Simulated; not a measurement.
Al2HgS4 (space group I-4)

Space group I-4 (No. 82); a = 5.580 Å, b = 5.580 Å, c = 10.236 Å, α = 90.00°, β = 90.00°, γ = 90.00°

```tsv
atom	site	symmetry	x	y	z
Al	2d	-4..	0.5000	0.0000	0.2500
Al	2b	-4..	0.0000	0.0000	0.5000
Hg	2a	-4..	0.0000	0.0000	0.0000
S	8g	1	0.2800	0.2669	0.1352
```
(The calculation used a cell of 7 atoms; values per cell refer to that cell.)

Equation-of-state scan: isotropic scaling of the cell above, V₀ being its volume. The atoms relax within the cell's symmetry.

These are r2SCAN (plane waves to 500 eV, PAW, scalar-relativistic) values and carry that method's errors. k mesh 8×8×8 (Γ-centred), Fermi-Dirac smearing 0.05 eV. Energies are smeared free energies. Compression counts positive. Al2HgS4 was relaxed with its symmetry unable to fall. Spin-orbit coupling is left out, though Hg is heavy. The zero of ΔE is the relaxed starting cell.

Question: Predict the ΔE (meV/atom) and P (GPa) at V/V₀ = 0.940, 0.952, 0.964, 0.988, 1.012, 1.060.

Answer: 
```tsv
V/V₀	ΔE (meV/atom)	P (GPa)
0.940	12.4	3.07
0.952	7.8	2.38
0.964	4.3	1.72
0.988	0.5	0.54
1.012	0.4	-0.51
1.060	10.2	-2.30
```

(Under strain, the slope of the energy per volume gives the stress and its curvature an elastic modulus.)
